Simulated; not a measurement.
Relaxed CaF₂ (fluorite):

```yaml
crystal:
  lattice:
    - [0.00000, 2.75548, 2.75548]
    - [2.75548, 0.00000, 2.75548]
    - [2.75548, 2.75548, 0.00000]
  atoms:
    - { symbol: Ca, position: [0.00000, 0.00000, 0.00000] }
    - { symbol: F, position: [0.75000, 0.75000, 0.75000] }
    - { symbol: F, position: [0.25000, 0.25000, 0.25000] }
```

The atoms are displaced by Q × the pattern below (from a DFPT mode at Γ, largest move 1; Q in Å), at fixed cell. It is one choice among 3 degenerate patterns.

```
atom      x      y       z
----  -----  -----  ------
F2    0.000  0.000   1.000
F3    0.000  0.000  -1.000
```

Atoms not listed stay in place.

Method: PBE (plane waves to 420 eV, PAW, scalar-relativistic). k mesh 8×8×8 (Γ-centred), Fermi-Dirac smearing 0.05 eV. The energy includes the smearing's −TS. CaF2 was relaxed with its symmetry unable to fall. The relaxation of CaF2 began in Pca2_1 and ended in this group. The zero of ΔE is the undisplaced structure.

| Q (Å) | ΔE (meV/cell) |
|---|---|
| -0.1000 | 66.8 |
| -0.0833 | 46.1 |
| -0.0667 | 29.3 |
| -0.0500 | 16.4 |
| -0.0333 | withheld |
| -0.0167 | 1.8 |
| 0.0000 | 0.0 |
| 0.0167 | 1.8 |
| 0.0333 | withheld |
| 0.0500 | 16.4 |
| 0.0667 | 29.3 |
| 0.0833 | 46.1 |
| 0.1000 | 66.8 |

### Question
Fit an even polynomial form (powers 2, 4) to the given rows and predict ΔE at Q = 0.0333.

### Answer
Least squares on the 11 given rows: ΔE = (6526)·Q² + (15590)·Q⁴, in meV/cell with Q in Å; root-mean-square residual 0.04 meV/cell. At 0.0333 the fit gives 7.3 meV/cell; the calculation gives 7.3 meV/cell, the same to the digits shown. The quadratic term alone would give 7.2 meV/cell.

(For displaced atoms, the force is minus the slope of the energy, and its curvature is a force constant, which sets phonon frequencies.)
